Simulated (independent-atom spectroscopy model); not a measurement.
X-ray fluorescence of Yb₃O₄

Material: Yb₃O₄, density 10.681 g/cm³ (from a DFT-relaxed cell). Calculated with the Sherman equation for a thick sample under monochromatic light: primary fluorescence only, ideal detector. Only a fixed set of main lines is modelled (Kα, Kβ; from Sc Lℓ, Lη, Lα, Lβ1-4,6,15, Lγ1-3; from Gd Mα and Mβ, which are rough), and Siegbahn partners within 80 eV are merged at their weighted mean. Lines under 1 keV or 0.3 % are left out.

Conditions: 40 keV photons, incidence 45°, take-off 45° from the surface.

```
energy (keV)  assignment  relative intensity  depth (μm)
       1.522    Yb Mα1,2                 2.3        0.49
       6.545       Yb Lℓ                 3.3         3.0
       7.411    Yb Lα1,2               100.0         4.0
       7.580       Yb Lη                 1.8         4.2
       8.313      Yb Lβ4                27.4         5.3
       8.402      Yb Lβ1                86.7         5.4
       8.456      Yb Lβ6                 1.4         5.5
       8.537      Yb Lβ3                38.7         5.6
       8.757   Yb Lβ2,15                25.4         6.0
       9.780      Yb Lγ1                 9.1         3.2
      10.121    Yb Lγ2,3                 7.5         2.5
```

The depth is the 1/e sampling depth of each line in this geometry.

No peak is listed for O: its lines are not excited, lie outside the range or fall under the cut.
